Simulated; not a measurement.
CoMo: computed property card

CoMo:
```
CoMo
1.0
    0.00000     2.41026     2.41026
    2.41026     0.00000     2.41026
    2.41026     2.41026     0.00000
Co Mo
1 1
Direct
  0.00000   0.00000   0.00000
  0.50000   0.50000   0.50000
```
The run is spin-polarised; directions of the spins, atom by atom: 0 0.

Space group Fm-3m (No. 225), rock salt; conventional cell a = 4.821 Å, b = 4.821 Å, c = 4.821 Å, α = 90.00°, β = 90.00°, γ = 90.00°.

Method: DFT-r²SCAN with PAW potentials. Geometry: relaxed at this level of theory. Other levels are named where they apply.

Cell and energy:

- Volume per atom: 14.00 Å³
- Density: 9.18 g/cm³
- Formation energy from the elements (no fitted shifts): 0.95 eV/atom

Electronic structure:

Electronic character: metallic (no gap)
Density of states at the Fermi level: 1.2 states/eV per atom (mean over ±0.08 eV)

Magnetism:

Magnetic order: ferromagnetic
Net moment: 0.17 μB per atom

Mechanics:

- Bulk modulus (Birch–Murnaghan fit): 2250 kbar
- Pressure derivative B′: 4.4

Charges:

* **Bader charges**: Co -0.66, Mo +0.66 e

The start of the workflow was typed in or built on a structure type; neither database checked (COD, Materials Project) lists it. Its standing as an ambient phase is unchecked. The cell was relaxed with r²SCAN under the symmetry of its start; its stability against distortions is not shown here. Spin order of the final state: ferromagnetic, the only order run, not a proven ground state. Its formation energy is positive at this level, so the cell may be metastable or incomplete. Other orbital occupations within this spin state were not tried. For itinerant 3d metals, meta-GGAs of the SCAN family and hybrids are commonly reported to give too large moments. The references are the lowest solids computed at this level, not always the standard phases. Spin–orbit coupling is left out wherever it is not named.

Potentials: the later of the program's two PAW sets.
